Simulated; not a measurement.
Starting cell, TiPbO3 (cubic perovskite):

```
TiPbO3
1.0
    3.93504     0.00000     0.00000
    0.00000     3.93504     0.00000
    0.00000     0.00000     3.93504
Pb Ti O
1 1 3
Direct
  0.00000   0.00000   0.00000
  0.50000   0.50000   0.50000
  0.00000   0.50000   0.50000
  0.50000   0.50000   0.00000
  0.50000   0.00000   0.50000
```

In each cell atom 5 (O, nearest neighbour Ti at 1.968 Å; its periodic images, 3.9 Å or more away, move with it) moves by s·(1.000, 0.000, 0.000) (along Cartesian x), the rest being held.

The numbers are results of r2SCAN (plane waves to 500 eV, PAW, scalar-relativistic), not measurements. k mesh 7×7×7 (Γ-centred), Fermi-Dirac smearing 0.05 eV. F∥ is the force on the atom along that direction. Spin-orbit coupling is left out, though Pb is heavy. This is a high-temperature form of TiPbO3. TiPbO3 is run without spin polarisation. TiPbO3 was relaxed with its symmetry unable to fall.

```json
[
 {"s (Å)": "-0.590", "F∥ (eV/Å)": "2.906"},
 {"s (Å)": "-0.472", "F∥ (eV/Å)": "2.131"},
 {"s (Å)": "-0.354", "F∥ (eV/Å)": "1.473"},
 {"s (Å)": "-0.236", "F∥ (eV/Å)": "0.911"},
 {"s (Å)": "-0.118", "F∥ (eV/Å)": "0.429"},
 {"s (Å)": "0.000", "F∥ (eV/Å)": "0.000"},
 {"s (Å)": "0.118", "F∥ (eV/Å)": "-0.429"},
 {"s (Å)": "0.236", "F∥ (eV/Å)": "-0.911"},
 {"s (Å)": "0.354", "F∥ (eV/Å)": "-1.473"},
 {"s (Å)": "0.472", "F∥ (eV/Å)": "-2.131"},
 {"s (Å)": "0.590", "F∥ (eV/Å)": "-2.906"}
]
```

**Question.** What is the force constant k = d²E/ds² of this move at s = 0?

**Answer.** 3.56 eV/Å². The forces along the line at the two nearest points give (0.429 − (-0.429)) / (2·0.118) = 3.64 eV/Å²; the next pair corrects for the finite step.

(For displaced atoms, the force is minus the slope of the energy, and its curvature is a force constant, which sets phonon frequencies.)
